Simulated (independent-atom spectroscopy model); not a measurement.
Simulated: specular X-ray reflectivity by Parratt recursion with Névot-Croce roughness and Henke factors; no beam divergence or background; θ is the grazing angle of incidence, not 2θ. Photon energy 10000 eV (λ = 1.2398 Å).

Question: A film of InSb lies on Si (density 2.33 g/cm³, roughness 0.98 nm). What thickness, density and surface roughness give this curve?

```tsv
θ (°)	log₁₀ R
0.07	-0.02
0.09	-0.03
0.11	-0.03
0.13	-0.04
0.15	-0.05
0.17	-0.06
0.19	-0.08
0.21	-0.10
0.23	-0.15
0.25	-0.33
0.27	-0.85
0.29	-0.87
0.31	-1.49
0.33	-1.39
0.35	-1.40
0.37	-1.93
0.39	-2.06
0.41	-1.81
0.43	-2.00
0.45	-2.58
0.47	-2.48
0.49	-2.25
0.51	-2.42
0.53	-2.97
0.55	-2.98
0.57	-2.67
0.59	-2.75
0.61	-3.20
0.63	-3.52
0.65	-3.13
0.67	-3.07
0.69	-3.37
0.71	-3.92
0.73	-3.66
0.75	-3.43
0.77	-3.56
0.79	-4.05
0.81	-4.26
0.83	-3.88
0.85	-3.83
0.87	-4.12
0.89	-4.66
0.91	-4.44
0.93	-4.19
0.95	-4.29
0.97	-4.72
0.99	-5.05
1.01	-4.68
1.03	-4.58
1.05	-4.80
```

Answer: The curve was made with thickness 37.3 nm, density 5.38 g/cm³ and roughness 0.93 nm. In a fit the fringe spacing fixes the thickness, the fringe contrast, and the critical angle where the film's is the higher one, the density, and the decay at high angle the roughness. Three successive clear minima on this grid, from 0.81° to 0.99°, give λ/(2Δsin θ) ≈ 39 nm without a refraction correction.
